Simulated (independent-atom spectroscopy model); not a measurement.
Simulated: angle-resolved photoelectron peak ratio of a uniform film on a substrate, with effective attenuation lengths from TPP-2M inelastic mean free paths (nominal band gaps) corrected for elastic scattering by the single-scattering albedo, Dirac-Hartree-Slater cross sections, magic-angle geometry in the dipole approximation. Angles are from the surface normal. Film AlAs (3.68 g/cm³) on MgO (3.58 g/cm³), photon energy 1486.7 eV, peaks As 3p3/2 (film) and Mg 1s (substrate).

Attenuation lengths: 2.58 nm for the film peak in the film, 0.566 nm for the substrate peak in the film and 0.545 nm in the substrate.

Question: The model is R = R∞·[1 − exp(−d/(L_f cos θ))]/exp(−d/(L_s cos θ)), with L_f and L_s the lengths of the film and substrate peaks in the film, and R∞ = 0.4506 the ratio of the two bulk signals. How thick is the film?

```csv
emission angle (°),film/substrate ratio
0,12.6
10,13.5
20,16.8
30,25.1
40,48.3
45,77.0
50,140
```

Answer: d = 2.2 nm. At normal emission 1 − exp(−d/L_f) = 0.574 and exp(−d/L_s) = 0.0205, which gives R ≈ 12.6.
